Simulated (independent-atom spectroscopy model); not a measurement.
**X-ray reflectivity of WO₃ / SrTiO₃**

Calculated: specular X-ray reflectivity by Parratt recursion with Névot-Croce roughness and Henke factors; no beam divergence or background; θ is the grazing angle of incidence, not 2θ. Photon energy 8047.8 eV; layers from the top.

```tsv
layer	density (g/cm³)	thickness (nm)	roughness of its top (nm)
WO₃	6.29	6.4	0.85
SrTiO₃	5.12	substrate	0.29
```

| θ (°) | log₁₀ R |
| --- | --- |
| 0.1 | -0.02 |
| 0.15 | -0.03 |
| 0.2 | -0.04 |
| 0.25 | -0.07 |
| 0.3 | -0.14 |
| 0.35 | -0.78 |
| 0.4 | -1.17 |
| 0.45 | -1.48 |
| 0.5 | -1.76 |
| 0.55 | -2.02 |
| 0.6 | -2.28 |
| 0.65 | -2.52 |
| 0.7 | -2.76 |
| 0.75 | -2.98 |
| 0.8 | -3.16 |
| 0.85 | -3.31 |
| 0.9 | -3.43 |
| 0.95 | -3.53 |
| 1 | -3.64 |
| 1.05 | -3.75 |
| 1.1 | -3.88 |
| 1.15 | -4.03 |
| 1.2 | -4.21 |
| 1.25 | -4.41 |
| 1.3 | -4.64 |
| 1.35 | -4.90 |
| 1.4 | -5.15 |
| 1.45 | -5.36 |
| 1.5 | -5.47 |
| 1.55 | -5.50 |
| 1.6 | -5.51 |
| 1.65 | -5.53 |
| 1.7 | -5.57 |
| 1.75 | -5.66 |
| 1.8 | -5.78 |
| 1.85 | -5.95 |
| 1.9 | -6.17 |
| 1.95 | -6.45 |
| 2 | -6.83 |
| 2.05 | -7.39 |
| 2.1 | -8.20 |
| 2.15 | -7.89 |
| 2.2 | -7.44 |
| 2.25 | -7.22 |
| 2.3 | -7.12 |
| 2.35 | -7.09 |
| 2.4 | -7.11 |
| 2.45 | -7.17 |
| 2.5 | -7.27 |
| 2.55 | -7.38 |
| 2.6 | -7.50 |
| 2.65 | -7.62 |
| 2.7 | -7.72 |
| 2.75 | -7.79 |
| 2.8 | -7.84 |
| 2.85 | -7.87 |
| 2.9 | -7.90 |
| 2.95 | -7.93 |
| 3 | -7.96 |
| 3.05 | -8.00 |

The reflectivity stays below one half from 0.35° on. Away from its ends the grid shows 1 minimum deeper than 0.02 in log₁₀ R, and log₁₀ R is -8.0 at 3.05°.
